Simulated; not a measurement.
Input file for the program:

Input:
```yaml
crystal:
  lattice:
    - [0.0, 2.2970744224, 2.2970744224]
    - [2.2970744224, 0.0, 2.2970744224]
    - [2.2970744224, 2.2970744224, 0.0]
  atoms:
    - { symbol: Zr, position: [0.5, 0.5, 0.5] }
    - { symbol: N, position: [0.0, 0.0, 0.0] }
kpoints:
  mp_grid: { grid: [15, 15, 15] }
basis: { xc_grid: 2 }
hamiltonian:
  xc: pbe
  pseudopotentials: { kind: paw }
scf:
  occupations: { method: gaussian, width: 0.05 }
relax:
  f_tol: 0.01
  max_steps: 60
  cell: { stress_tol: 0.015 }
output: { eigenvalues: true }
```

Output (shortened):

```
Pseudopotential: Zr, paw, valence charge 12
Pseudopotential: N, paw, valence charge 5
Functional definition: PBE
Crystal: 2 atoms, lattice volume = 24.241 Å³
Basis set: ecut = 420 eV, 459 PW (Γ), exchange–correlation on 48×48×48 points (8 copies of the dense FFT grid, shifted against one another)
Bands: 13, of which v1, the nominal top of the filled ones, is band 9 counted from 1 (8 counted from 0)
Symmetry: 48 space group operations
Space group: Fm-3m (ITA 225), of the structure as read, at distance tolerance 2.9e-5 Å
k-points: 120 of 3375
SCF iter   1: F=—  HF=-4571.311057 eV  |F-HF|=—  |Δ(HF+E_count)|=         —  Δρ=1.26e-3  dr2=4.37e-4  ethr=1.77e-3  ⟨swp⟩=5.1  Hψ=7719  notcnv=0
preconditioner: auto → none
SCF iter   2: F=—  HF=-4571.310812 eV  |F-HF|=—  |Δ(HF+E_count)|=   2.45e-4  Δρ=7.88e-4  dr2=1.87e-4  ethr=2.57e-6  ⟨swp⟩=2.3  Hψ=3353  notcnv=0
SCF iter   3: F=—  HF=-4571.310809 eV  |F-HF|=—  |Δ(HF+E_count)|=   3.28e-6  Δρ=2.33e-4  dr2=1.18e-5  ethr=1.10e-6  ⟨swp⟩=2.2  Hψ=1917  notcnv=0
SCF iter   4: F=—  HF=-4571.310801 eV  |F-HF|=—  |Δ(HF+E_count)|=   7.98e-6  Δρ=5.45e-5  dr2=4.82e-7  ethr=6.93e-8  ⟨swp⟩=2.0  Hψ=2502  notcnv=0
iter 5 did not close the SCF: its close was put off for the readings that it lacked (scf_convergence_deferred on its scf_iter line)
SCF iter   5: F=-4571.310801 eV  HF=-4571.310801 eV  |F-HF|=1.08e-8  |Δ(HF+E_count)|=   8.54e-8  Δρ=9.84e-6  dr2=1.25e-8  ethr=2.83e-9  ⟨swp⟩=2.0  Hψ=2532  notcnv=0
SCF iter   6: F=-4571.310801 eV  HF=-4571.310801 eV  |F-HF|=5.78e-10  |Δ(HF+E_count)|=   1.80e-8  Δρ=2.46e-6  dr2=9.12e-10  ethr=7.35e-11  ⟨swp⟩=3.2  Hψ=5381  notcnv=0
SCF 1 converged in 6 iterations: F = -4571.310801 eV  dr2 = 9.12e-10
relax step   1: F+E_penalty+E_count = -4571.31080093 eV  Δ(F+E_penalty+E_count) = +0.000e0 eV  max|allowed force component| = 0.0 eV/Å  Δτ_max = 0.0000 Å  P = +0.073 GPa  Ω = 24.241 Å³  (6 SCF iters, dr2 threshold 1.00e-7 eV, accepted)
Crystal: 2 atoms, lattice volume = 24.253 Å³
iter 1 solved again at ethr=8.86e-9 eV; its pass at ethr=3.10e-3 eV (dr2=1.51e-6 eV) is discarded
SCF iter   1: F=—  HF=-4571.310779 eV  |F-HF|=—  |Δ(HF+E_count)|=         —  Δρ=7.16e-5  dr2=1.38e-6  ethr=8.86e-9  ⟨swp⟩=1.1  Hψ=8532  notcnv=0
preconditioner: auto → none
SCF iter   2: F=—  HF=-4571.310776 eV  |F-HF|=—  |Δ(HF+E_count)|=   2.93e-6  Δρ=1.93e-5  dr2=1.23e-7  ethr=8.14e-9  ⟨swp⟩=2.0  Hψ=1807  notcnv=0
iter 3 did not close the SCF: its close was put off for the readings that it lacked (scf_convergence_deferred on its scf_iter line)
SCF iter   3: F=-4571.310776 eV  HF=-4571.310776 eV  |F-HF|=7.79e-10  |Δ(HF+E_count)|=   2.61e-8  Δρ=3.16e-6  dr2=2.07e-9  ethr=7.24e-10  ⟨swp⟩=2.1  Hψ=1838  notcnv=0
iter 4 did not close the SCF: its close was put off for the readings that it lacked (scf_convergence_deferred on its scf_iter line)
SCF iter   4: F=-4571.310776 eV  HF=-4571.310776 eV  |F-HF|=6.37e-12  |Δ(HF+E_count)|=  6.37e-11  Δρ=5.11e-7  dr2=3.63e-11  ethr=1.22e-11  ⟨swp⟩=2.2  Hψ=2207  notcnv=0
iter 5 did not close the SCF: its close was put off for the readings that it lacked (scf_convergence_deferred on its scf_iter line)
SCF iter   5: F=-4571.310776 eV  HF=-4571.310776 eV  |F-HF|=9.09e-13  |Δ(HF+E_count)|=  1.18e-11  Δρ=3.99e-8  dr2=1.70e-13  ethr=1.00e-12  ⟨swp⟩=1.0  Hψ=1562  notcnv=0
SCF iter   6: F=-4571.310776 eV  HF=-4571.310776 eV  |F-HF|=9.09e-13  |Δ(HF+E_count)|=  1.82e-12  Δρ=8.19e-9  dr2=9.43e-15  ethr=1.00e-12  ⟨swp⟩=1.4  Hψ=3646  notcnv=0
SCF 2 converged in 6 iterations: F = -4571.310776 eV  dr2 = 9.43e-15
relax step   2: F+E_penalty+E_count = -4571.31077563 eV  Δ(F+E_penalty+E_count) = +2.530e-5 eV  max|allowed force component| = 0.0 eV/Å  Δτ_max = 0.0000 Å  P = -0.048 GPa  Ω = 24.253 Å³  energy of the carried Pulay correction = -2.624e-5 eV  (6 SCF iters, dr2 …
Crystal: 2 atoms, lattice volume = 24.248 Å³
iter 1 solved again at ethr=1.40e-9 eV; its pass at ethr=3.10e-3 eV (dr2=2.39e-7 eV) is discarded
SCF iter   1: F=—  HF=-4571.310789 eV  |F-HF|=—  |Δ(HF+E_count)|=         —  Δρ=2.86e-5  dr2=2.20e-7  ethr=1.40e-9  ⟨swp⟩=1.1  Hψ=8504  notcnv=0
preconditioner: auto → none
SCF iter   2: F=—  HF=-4571.310787 eV  |F-HF|=—  |Δ(HF+E_count)|=   2.70e-6  Δρ=7.33e-6  dr2=1.80e-8  ethr=1.29e-9  ⟨swp⟩=2.1  Hψ=1811  notcnv=0
iter 3 did not close the SCF: its close was put off for the readings that it lacked (scf_convergence_deferred on its scf_iter line)
SCF iter   3: F=-4571.310787 eV  HF=-4571.310787 eV  |F-HF|=1.65e-10  |Δ(HF+E_count)|=   3.76e-9  Δρ=1.30e-6  dr2=3.80e-10  ethr=1.06e-10  ⟨swp⟩=2.0  Hψ=1815  notcnv=0
iter 4 did not close the SCF: its close was put off for the readings that it lacked (scf_convergence_deferred on its scf_iter line)
SCF iter   4: F=-4571.310787 eV  HF=-4571.310787 eV  |F-HF|=1.82e-12  |Δ(HF+E_count)|=  8.19e-12  Δρ=1.92e-7  dr2=4.22e-12  ethr=2.24e-12  ⟨swp⟩=2.2  Hψ=2208  notcnv=0
iter 5 did not close the SCF: its close was put off for the readings that it lacked (scf_convergence_deferred on its scf_iter line)
SCF iter   5: F=-4571.310787 eV  HF=-4571.310787 eV  |F-HF|=0.00e0  |Δ(HF+E_count)|=  1.82e-12  Δρ=1.48e-8  dr2=1.88e-14  ethr=1.00e-12  ⟨swp⟩=1.0  Hψ=1560  notcnv=0
iter 6 did not close the SCF: its close was put off for the readings that it lacked (scf_convergence_deferred on its scf_iter line)
SCF iter   6: F=-4571.310787 eV  HF=-4571.310787 eV  |F-HF|=9.09e-13  |Δ(HF+E_count)|=  9.09e-13  Δρ=2.50e-9  dr2=2.01e-16  ethr=1.00e-12  ⟨swp⟩=1.0  Hψ=1560  notcnv=0
SCF iter   7: F=-4571.310787 eV  HF=-4571.310787 eV  |F-HF|=9.09e-13  |Δ(HF+E_count)|=  9.09e-13  Δρ=3.97e-10  dr2=1.09e-17  ethr=1.00e-12  ⟨swp⟩=1.0  Hψ=3600  notcnv=0
SCF 3 converged in 7 iterations: F = -4571.310787 eV  dr2 = 1.09e-17
relax step   3: F+E_penalty+E_count = -4571.31078662 eV  Δ(F+E_penalty+E_count) = -1.099e-5 eV  max|allowed force component| = 0.0 eV/Å  Δτ_max = 0.0000 Å  P =  0.000 GPa  Ω = 24.248 Å³  energy of the carried Pulay correction = -1.593e-5 eV  (7 SCF iters, dr2 …
Crystal: 2 atoms, lattice volume = 24.248 Å³
iter 1 solved again at ethr=2.94e-8 eV; its pass at ethr=3.10e-3 eV (dr2=5.00e-6 eV) is discarded
SCF iter   1: F=—  HF=-4571.310789 eV  |F-HF|=—  |Δ(HF+E_count)|=         —  Δρ=4.69e-7  dr2=1.77e-11  ethr=2.94e-8  ⟨swp⟩=3.2  Hψ=12475  notcnv=0
preconditioner: auto → none
SCF iter   2: F=—  HF=-4571.310787 eV  |F-HF|=—  |Δ(HF+E_count)|=   2.83e-6  Δρ=2.64e-7  dr2=6.82e-12  ethr=1.00e-12  ⟨swp⟩=2.9  Hψ=3269  notcnv=0
SCF iter   3: F=—  HF=-4571.310787 eV  |F-HF|=—  |Δ(HF+E_count)|=    0.00e0  Δρ=1.64e-7  dr2=2.34e-12  ethr=1.00e-12  ⟨swp⟩=1.0  Hψ=1560  notcnv=0
iter 4 did not close the SCF: its close was put off for the readings that it lacked (scf_convergence_deferred on its scf_iter line)
SCF iter   4: F=-4571.310787 eV  HF=-4571.310787 eV  |F-HF|=0.00e0  |Δ(HF+E_count)|=  1.82e-12  Δρ=1.01e-7  dr2=8.21e-13  ethr=1.00e-12  ⟨swp⟩=1.0  Hψ=1560  notcnv=0
iter 5 did not close the SCF: its close was put off for the readings that it lacked (scf_convergence_deferred on its scf_iter line)
SCF iter   5: F=-4571.310787 eV  HF=-4571.310787 eV  |F-HF|=1.82e-12  |Δ(HF+E_count)|=    0.00e0  Δρ=7.58e-8  dr2=4.65e-13  ethr=1.00e-12  ⟨swp⟩=1.0  Hψ=1560  notcnv=0
iter 6 did not close the SCF: its close was put off for the readings that it lacked (scf_convergence_deferred on its scf_iter line)
SCF iter   6: F=-4571.310787 eV  HF=-4571.310787 eV  |F-HF|=9.09e-13  |Δ(HF+E_count)|=  1.82e-12  Δρ=6.72e-8  dr2=3.65e-13  ethr=1.00e-12  ⟨swp⟩=1.0  Hψ=1560  notcnv=0
iter 7 did not close the SCF: its close was put off for the readings that it lacked (scf_convergence_deferred on its scf_iter line)
SCF iter   7: F=-4571.310787 eV  HF=-4571.310787 eV  |F-HF|=9.09e-13  |Δ(HF+E_count)|=    0.00e0  Δρ=2.62e-8  dr2=5.47e-14  ethr=1.00e-12  ⟨swp⟩=1.0  Hψ=1560  notcnv=0
SCF iter   8: F=-4571.310787 eV  HF=-4571.310787 eV  |F-HF|=9.09e-13  |Δ(HF+E_count)|=    0.00e0  Δρ=9.75e-9  dr2=8.04e-15  ethr=1.00e-12  ⟨swp⟩=2.0  Hψ=4630  notcnv=0
SCF 4 converged in 8 iterations: F = -4571.310787 eV  dr2 = 8.04e-15
relax step   4: F+E_penalty+E_count = -4571.31078662 eV  Δ(F+E_penalty+E_count) = +1.819e-12 eV  max|allowed force component| = 0.0 eV/Å  Δτ_max = 0.0000 Å  P = +0.001 GPa  Ω = 24.248 Å³  stress off target by 9.13e-4 GPa  SCF on the basis re-selected at this …
basis re-selected at this cell: Δ(F+E_penalty+E_count) = +1.819e-12 eV, ΔP = +0.001 GPa vs the last step
the relaxation is at rest under the 48 symmetry operations that the run kept from its start: a minimum is not shown …
SCF converged after 8 iterations
Stability not checked: this state was not tested for a lower state beside it, because too few of the mixer's solves of this state at the end of the SCF gave a …
Free energy (F): -4571.310787 eV
Harris-Foulkes:  -4571.310787 eV  (|F-HF|=9.09e-13)
Internal energy: -4571.309940 eV  (E = F + TS)
E sigma→0 (E₀):  -4571.310364 eV
Entropy (-TS):   -0.000846 eV (-0.423 meV/atom)
Fermi energy:    17.582125 eV
--- Per-component energies (eV) ---
  E_band       = -27.956199
  E_kinetic    = 467.146849
  E_local      = -626.473112  (includes V_loc(G=0)·N_el)
  E_nonlocal   = 123.143544
  E_hartree    = 188.551545
  E_xc         = -224.168976
  E_vxc        = -270.613702  (∫ρ·V_xc dr)
  E_paw        = -3080.400964  (= ΣΔE_a)
  E_vpaw       = -98.262988  (= ΣTr[D̂ρ^β])
  E_aug_tail   = 0.000118  (compensation charges beyond the density's cutoff)
  E_ewald      = -1419.108945
  E_smearing   = -0.000846  (= −TS)
  E_closure    = 0.000000  (closes the sum)
  Σ components = -4571.310787   (vs F -4571.310787, Δ=0.00e0)
  [band-id]    e_kinetic+e_local+e_nonlocal+2·e_hartree+e_vxc+e_vpaw+e_augmentation_tail = -27.956200   (vs E_band -27.956199, Δ=-1.28e-6)
--- Forces (eV/Å), atoms counted from 1 ---
  atom   1  Zr     0.00000000     0.00000000     0.00000000
  atom   2  N      0.00000000     0.00000000     0.00000000
  max |Σ_I F_I| component: 0.0 eV/Å
--- Stress (GPa, compression-positive) ---
        0.000913       0.000000       0.000000
        0.000000       0.000913       0.000000
        0.000000       0.000000       0.000913
  P = ⅓ Tr σ = 0.0009 GPa (0.009 kbar)
--- Band table (eV; the first three rows and the last of 120) ---
  k-point 0: bands = ["-32.0405", "-9.6690", "-9.6690", "-9.6690", "1.3083", "14.9146", "14.9146", "14.9146", "17.1668", "17.1668", "17.1668", "19.1325", "19.1325"]
  k-point 1: bands = ["-32.0347", "-9.7239", "-9.6731", "-9.6731", "1.3978", "14.5247", "14.6505", "14.6505", "17.3031", "17.3031", "17.3031", "19.4630", "19.4630"]
  k-point 2: bands = ["-32.0181", "-9.8755", "-9.6844", "-9.6844", "1.6509", "13.6636", "14.0698", "14.0698", "17.5565", "17.6518", "17.6518", "20.2934", "20.2934"]
  k-point 119: bands = ["-31.8591", "-10.3252", "-10.2951", "-10.0543", "2.4466", "12.1001", "12.8160", "12.8318", "18.2577", "18.9290", "22.0065", "22.1767", "23.4660"]
--- Relaxed structure (3 steps of the walk, 3 accepted, 1 SCFs on fresh bases) ---
  F+E_penalty+E_count = -4571.31078662 eV   max|allowed force component| = 0.0 eV/Å   (the final SCF, on the basis selected at the relaxed cell)
  cell:  # Å, volume = 24.2483 Å³
    - [0.0, 2.297296792040177, 2.297296792040177]
    - [2.297296792040177, 0.0, 2.297296792040177]
    - [2.297296792040177, 2.297296792040177, 0.0]
  atoms:
    - { symbol: Zr, position: [0.49999999999999994, 0.49999999999999994, 0.49999999999999994] }
    - { symbol: N, position: [0.0, 0.0, 0.0] }
```

Cost: about 15 core-seconds (a rough figure) on shared cores.

Symmetry was held in the PBE relaxation. The run is not spin-polarised. Spin–orbit coupling is left out wherever it is not named.

Potentials: the later of the program's two PAW sets.

The program is a plane-wave DFT code.
